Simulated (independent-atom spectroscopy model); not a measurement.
**Angle-resolved photoemission from 2.8 nm HfO₂ on SiO₂**

Calculated: angle-resolved photoelectron peak ratio of a uniform film on a substrate, with effective attenuation lengths from TPP-2M inelastic mean free paths (nominal band gaps) corrected for elastic scattering by the single-scattering albedo, Dirac-Hartree-Slater cross sections, magic-angle geometry in the dipole approximation. Angles are from the surface normal. Film HfO₂ (9.66 g/cm³) on SiO₂ (2.2 g/cm³), photon energy 1486.7 eV, peaks Hf 4d5/2 (film) and Si 2s (substrate).

Attenuation lengths: 1.65 nm for the film peak in the film, 1.71 nm for the substrate peak in the film and 3.46 nm in the substrate.

The ratio is R = R∞·[1 − exp(−d/(L_f cos θ))]/exp(−d/(L_s cos θ)), with L_f and L_s the first two lengths and R∞ = 5.520 the ratio of the bulk signals, which holds the third.

```csv
emission angle (°),film/substrate ratio
0,23.2
10,23.9
20,26.4
30,31.4
40,41.7
45,50.8
50,65.5
55,90.9
```
